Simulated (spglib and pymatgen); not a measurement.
## Y2C(NO)2: a form to analyse

Space group P-3m1 (No. 164); a = b = 3.6990 Å, c = 8.1689 Å, α = β = 90.00°, γ = 120.00°

```json
[
 {"atom": "Y", "site": "2d", "symmetry": "3m.", "x": "0.6667", "y": "0.3333", "z": "0.3225"},
 {"atom": "C", "site": "1a", "symmetry": "-3m.", "x": "0.0000", "y": "0.0000", "z": "0.0000"},
 {"atom": "N", "site": "2c", "symmetry": "3m.", "x": "0.0000", "y": "0.0000", "z": "0.1502"},
 {"atom": "O", "site": "2d", "symmetry": "3m.", "x": "0.3333", "y": "0.6667", "z": "0.3967"}
]
```

### Question
Compute the powder pattern for Fe Kα radiation (λ = 1.93735 Å).

### Answer
Simulated powder pattern, Fe Kα, λ = 1.93735 Å (kinematic, ideal powder, no thermal factors, no anomalous dispersion; the 30 strongest lines at most, above 1 %, up to 2θ = 90°):

```json
[
 {"2θ (°)": "13.62", "d (Å)": "8.169", "I/Imax (%)": "52", "hkl": "(0001)"},
 {"2θ (°)": "27.44", "d (Å)": "4.084", "I/Imax (%)": "17", "hkl": "(0002)"},
 {"2θ (°)": "35.20", "d (Å)": "3.203", "I/Imax (%)": "13", "hkl": "(1 0 -1 0)"},
 {"2θ (°)": "37.91", "d (Å)": "2.982", "I/Imax (%)": "100", "hkl": "(1 0 -1 1)+(0 1 -1 1)"},
 {"2θ (°)": "41.68", "d (Å)": "2.723", "I/Imax (%)": "18", "hkl": "(0003)"},
 {"2θ (°)": "45.20", "d (Å)": "2.521", "I/Imax (%)": "34", "hkl": "(0 1 -1 2)+(1 0 -1 2)"},
 {"2θ (°)": "55.67", "d (Å)": "2.075", "I/Imax (%)": "23", "hkl": "(1 0 -1 3)+(0 1 -1 3)"},
 {"2θ (°)": "56.63", "d (Å)": "2.042", "I/Imax (%)": "1.7", "hkl": "(0004)"},
 {"2θ (°)": "63.17", "d (Å)": "1.849", "I/Imax (%)": "32", "hkl": "(1 1 -2 0)"},
 {"2θ (°)": "64.96", "d (Å)": "1.804", "I/Imax (%)": "6.5", "hkl": "(1 1 -2 1)"},
 {"2θ (°)": "68.46", "d (Å)": "1.722", "I/Imax (%)": "24", "hkl": "(1 0 -1 4)+(0 1 -1 4)"},
 {"2θ (°)": "70.19", "d (Å)": "1.685", "I/Imax (%)": "8.3", "hkl": "(1 1 -2 2)"},
 {"2θ (°)": "72.73", "d (Å)": "1.634", "I/Imax (%)": "1.3", "hkl": "(0005)"},
 {"2θ (°)": "74.43", "d (Å)": "1.602", "I/Imax (%)": "1.9", "hkl": "(2 0 -2 0)"},
 {"2θ (°)": "76.09", "d (Å)": "1.572", "I/Imax (%)": "14", "hkl": "(0 2 -2 1)+(2 0 -2 1)"},
 {"2θ (°)": "78.56", "d (Å)": "1.530", "I/Imax (%)": "18", "hkl": "(1 1 -2 3)"},
 {"2θ (°)": "81.03", "d (Å)": "1.491", "I/Imax (%)": "7.4", "hkl": "(2 0 -2 2)+(0 2 -2 2)"},
 {"2θ (°)": "83.45", "d (Å)": "1.455", "I/Imax (%)": "7.3", "hkl": "(0 1 -1 5)+(1 0 -1 5)"},
 {"2θ (°)": "89.12", "d (Å)": "1.381", "I/Imax (%)": "6.3", "hkl": "(0 2 -2 3)+(2 0 -2 3)"},
 {"2θ (°)": "89.92", "d (Å)": "1.371", "I/Imax (%)": "2.5", "hkl": "(1 1 -2 4)"}
]
```

The structure is the DFT-relaxed one (GGA, GGA+U or r2SCAN) of Materials Project entry mp-546864. By spglib and pymatgen, symprec 0.01 Å.
